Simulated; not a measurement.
One stationary structure of WSe$_{2}$. Space group P6₃/mmc (No. 194). Method: r2SCAN (plane waves to 500 eV, PAW, scalar-relativistic).

```cif
data_Se8W4
_chemical_formula_sum 'W4 Se8'
_space_group_name_H-M_alt 'P63/mmc'
_space_group_IT_number 194
_space_group_name_Hall '-P 6c 2c'
_cell_length_a 5.13578
_cell_length_b 5.13578
_cell_length_c 10.72247
_cell_angle_alpha 90.000
_cell_angle_beta 90.000
_cell_angle_gamma 120.000
loop_
_atom_site_label
_atom_site_type_symbol
_atom_site_symmetry_multiplicity
_atom_site_Wyckoff_symbol
_atom_site_fract_x
_atom_site_fract_y
_atom_site_fract_z
_atom_site_occupancy
W1 W 4 f 0.66667 0.33333 0.05283 1
Se1 Se 2 a 0.00000 0.00000 0.00000 1
Se2 Se 6 h 0.33046 0.16523 0.25000 1
```

```json
{
 "volume_per_atom": "20.41 Å³",
 "density": "9.27 g/cm³",
 "band_gap": "zero (metallic)",
 "Density of states at the Fermi level": "about 0.58 states/eV/atom (0.05 eV Fermi–Dirac broadening, 9×9×4 k-mesh)",
 "shortest_distances": "Se–Se 2.55 Å; Se–W 2.59 Å; W–W 3.17 Å",
 "k-mesh": "9×9×4"
}
```

Band energies at high-symmetry points (eV from the Fermi level; labels of this space group; no spin-orbit coupling), from −5 eV up to 3.9 eV:

```
point                                                                                                                                                                                                         energies
-----  ---------------------------------------------------------------------------------------------------------------------------------------------------------------------------------------------------------------
Γ                                  -4.34 -4.34 -4.13 -4.13 -3.42 -3.42 -2.78 -2.70 -2.34 -1.60 -1.60 -1.47 -0.88 -0.88 -0.60 0.58 0.77 0.95 0.95 1.29 1.29 1.39 1.39 1.48 2.26 2.26 2.30 2.30 2.95 2.97 3.33 3.57 3.57
M      -4.93 -4.50 -4.50 -3.89 -3.64 -3.64 -3.63 -3.41 -3.37 -3.17 -3.05 -2.87 -2.65 -2.55 -1.97 -1.24 -1.09 -1.07 -1.03 -0.87 -0.38 -0.28 -0.13 0.64 0.87 1.02 1.18 1.23 1.32 1.42 1.87 2.15 2.60 2.72 2.86 3.34 3.71
K                   -4.85 -4.82 -4.82 -4.45 -4.45 -3.50 -3.50 -2.55 -2.33 -1.50 -1.50 -1.34 -1.13 -1.13 -1.11 -1.06 -0.95 -0.95 -0.49 -0.49 0.28 0.28 0.48 0.65 0.94 1.09 1.09 1.09 1.19 2.46 2.46 2.80 2.80 2.94 3.15
A                                        -3.53 -3.53 -3.53 -3.53 -3.21 -3.21 -1.57 -1.57 -1.36 -1.36 -1.36 -1.36 -0.15 -0.15 1.25 1.25 1.25 1.25 1.72 1.72 1.90 1.90 1.90 1.90 2.55 2.55 2.55 2.55 2.96 2.96 3.78 3.78
L              -4.60 -4.60 -3.71 -3.71 -3.66 -3.66 -3.40 -3.40 -3.15 -3.15 -2.76 -2.76 -1.86 -1.86 -1.51 -1.51 -1.20 -1.20 -0.37 -0.37 0.38 0.38 0.62 0.62 1.04 1.04 1.18 1.18 1.60 1.60 1.65 1.65 3.39 3.39 3.47 3.47
H                        -4.82 -4.82 -4.06 -4.06 -3.77 -3.77 -2.16 -2.16 -1.52 -1.52 -1.22 -1.22 -0.92 -0.92 -0.84 -0.84 -0.77 -0.77 -0.25 -0.25 0.14 0.14 0.95 0.95 1.09 1.09 1.41 1.41 2.27 2.27 2.47 2.47 2.88 2.88
```

In the relaxed cell, the Se atoms on the 6h sites form triangles with sides of 2.55 Å. The run was not spin-polarised, so magnetic states were not tried.

The run could not lose the symmetry of its start.

This is a hypothetical structure: the first start was generated by placing the elements on the sites of the C14 (MgZn2) type. The real 2H phase of WSe2 has the same space group, P6₃/mmc (No. 194), but is a different structure, a layered semiconductor.
